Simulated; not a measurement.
Given:

TiSi2 (C54 type, space group Fddd)

```yaml
crystal:
  lattice:
    - [0.00000, 4.13234, 4.28268]
    - [2.40310, 0.00000, 4.28268]
    - [2.40310, 4.13234, 0.00000]
  atoms:
    - { symbol: Si, position: [0.66302, 0.33698, 0.66302] }
    - { symbol: Si, position: [0.33698, 0.66302, 0.33698] }
    - { symbol: Si, position: [0.58698, 0.91302, 0.58698] }
    - { symbol: Si, position: [0.91302, 0.58698, 0.91302] }
    - { symbol: Ti, position: [0.00000, 0.00000, 0.00000] }
    - { symbol: Ti, position: [0.25000, 0.25000, 0.25000] }
```

In this cell atom 6 (Ti, nearest neighbour Si at 2.558 Å; its periodic images, 4.8 Å or more away, move with it) is moved by s along Cartesian z, unit vector (0.000, 0.000, 1.000); all other atoms and the cell stay fixed.

These are PBE (plane waves to 420 eV, PAW, scalar-relativistic) values and carry that method's errors. k mesh 10×10×10 (Γ-centred), Fermi-Dirac smearing 0.05 eV. Energies are smeared free energies. With partly filled bands, energies and forces of such displacements shift with the k mesh and the smearing. TiSi2 is run without spin polarisation. TiSi2 was relaxed with its symmetry unable to fall. ΔE is measured from the undisplaced structure.

The scan covers s from -0.260 to 0.260 Å in 11 points.

### Question
Is this a single well or a double well?

### Answer
A single well with its minimum at or next to zero displacement.

### Question
Is the energy the same for equal positive and negative displacements?

### Answer
Even: the same for both signs. With its periodic images moving along, the atom's site symmetry in this cell is 222.

### Question
What is the force constant k = d²E/ds² of this move at s = 0?

### Answer
14.2 eV/Å².

(A displaced cell: forces are minus the slopes of the energy, force constants its curvatures, and phonons follow from these.)
